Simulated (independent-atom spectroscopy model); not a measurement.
Simulated survey. Each area is atoms × Dirac-Hartree-Slater cross section × dipole angular factor (unpolarised light) × TPP-2M mean free path, with flat transmission and tabulated elemental binding energies, so there are no chemical shifts. The TPP-2M gap parameter is set to 0, which shortens the paths if the solid is an insulator. Listed are full shells bound by more than 14 eV, with kinetic energy above 150 eV and area above 1 % of the strongest (a doublet is listed only if both partners pass the cuts on binding and kinetic energy, and then whole if its stronger partner passes 1 %); Auger lines and the 2s levels of N, O and F are left out, and shallow levels are bands in real solids. Conditions: photon energy 1486.7 eV, 54.7° between source and analyser; density 6.877 g/cm³.

Question: Every element of the compound shows at least one peak. Which elements are present, and in what ratio?

```csv
binding energy (eV),relative intensity
37.2,21.5
41.7,39.2
66.3,11.5
141.2,55.2
146.2,28.6
204.7,26.5
512.1,100.0
519.8,51.4
626.7,53.0
```

In this model the signal per atom, relative to the largest, is 1.00 for the peak at 512.1, 0.552 for the peak at 141.2.

Answer: VAs. Assignments: 37.2 V 3p, 41.7 As 3d, 66.3 V 3s, 141.2 As 3p3/2, 146.2 As 3p1/2, 204.7 As 3s, 512.1 V 2p3/2, 519.8 V 2p1/2, 626.7 V 2s. Intensity over signal per atom gives V 100.0/1.00 ≈ 100, As 55.2/0.552 ≈ 100, in the ratio 1 : 1.
